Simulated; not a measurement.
The calculation used DFT PBE, scalar-relativistic, plane waves, PAW.

Plane waves to 420 eV, a k mesh through Γ of 15×15×4 on the computed 6-atom cell and Gaussian smearing (0.05 eV); no spin polarisation.

```
Na Fe N
1.0
     2.97994    0.00000    0.00000
    -1.48997    2.58071    0.00000
     0.00000    0.00000    9.09935
Na Fe N
2 2 2
Direct
  0.66667 0.33333 0.72593
  0.33333 0.66667 0.29089
  0.00000 0.00000 0.51050
  0.00000 0.00000 0.99303
  0.33333 0.66667 0.56872
  0.66667 0.33333 0.10020
```

(1) Is this geometry at equilibrium? Which atom feels the largest force?

(2) Give all forces and the stress.

Spin polarisation was left out, and a magnetic state may lie lower.

Results:

(1) It isn't. Atom 4 (Fe) feels (0.00, 0.00, 4.41) eV/Å, 4.413 eV/Å in size.

(2)
```csv
atom,Fx,Fy,Fz
Na1,0.000,0.000,2.179
Na2,0.000,0.000,-1.805
Fe3,0.000,0.000,1.155
Fe4,0.000,0.000,4.413
N5,0.000,0.000,-1.977
N6,0.000,0.000,-3.965
```
Stress (GPa, compression positive):
```
-2.13  0.00  0.00
 0.00 -2.13  0.00
 0.00  0.00 11.43
```

Cost: 1 run of about 0.41 core-minutes, on Arm Neoverse V2 (shared hosts).